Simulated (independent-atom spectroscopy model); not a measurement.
HfCrAgS₄: photoelectron survey

Material: HfCrAgS₄, density 5.383 g/cm³ (from a DFT-relaxed cell). Simulated survey. Each area is atoms × Dirac-Hartree-Slater cross section × dipole angular factor (unpolarised light) × TPP-2M mean free path, with flat transmission and tabulated elemental binding energies, so there are no chemical shifts. The TPP-2M gap parameter is set to 0, which shortens the paths if the solid is an insulator. At this photon energy non-dipole terms are ignored and TPP-2M is extrapolated. Listed are full shells bound by more than 14 eV, with kinetic energy above 150 eV and area above 1 % of the strongest (a doublet is listed only if both partners pass the cuts on binding and kinetic energy, and then whole if its stronger partner passes 1 %); Auger lines and the 2s levels of N, O and F are left out, and shallow levels are bands in real solids.

Conditions: photon energy 9251.7 eV, 60° between source and analyser.

Peaks as binding energy (eV) (assignment, relative intensity): 29.9 (Hf 5p3/2, 2.5), 38.0 (Hf 5p1/2, 1.5), 58.3 (Ag 4p3/2, 2.4), 63.7 (Ag 4p1/2, 1.4), 64.2 (Hf 5s, 1.9), 74.1 (Cr 3s, 1.4), 97.0 (Ag 4s, 2.6), 162.5 (S 2p3/2, 1.0), 163.6 (S 2p1/2, 0.54), 211.5 (Hf 4d5/2, 8.8), 220.0 (Hf 4d3/2, 6.8), 230.9 (S 2s, 8.5), 368.3 (Ag 3d5/2, 2.6), 374.0 (Ag 3d3/2, 1.9), 380.7 (Hf 4p3/2, 17.7), 438.2 (Hf 4p1/2, 10.5), 538.0 (Hf 4s, 10.4), 573.0 (Ag 3p3/2, 13.9), 574.1 (Cr 2p3/2, 2.9), 583.8 (Cr 2p1/2, 1.6), 603.8 (Ag 3p1/2, 8.0), 696.0 (Cr 2s, 9.4), 719.0 (Ag 3s, 13.0), 1662.0 (Hf 3d5/2, 39.5), 1716.0 (Hf 3d3/2, 29.9), 2107.0 (Hf 3p3/2, 67.4), 2365.0 (Hf 3p1/2, 38.0), 2472.0 (S 1s, 100.0), 2601.0 (Hf 3s, 32.3), 3351.0 (Ag 2p3/2, 64.5), 3524.0 (Ag 2p1/2, 36.4), 3806.0 (Ag 2s, 46.2), 5989.0 (Cr 1s, 59.1).

Question: How do the shares of the listed intensity compare with the atomic fractions?

Answer: Hf: 41.5 % of the intensity, 14.3 % of the atoms; Ag: 29.9 % of the intensity, 14.3 % of the atoms; S: 17.1 % of the intensity, 57.1 % of the atoms; Cr: 11.5 % of the intensity, 14.3 % of the atoms. Subshell cross sections and mean free paths differ from peak to peak.
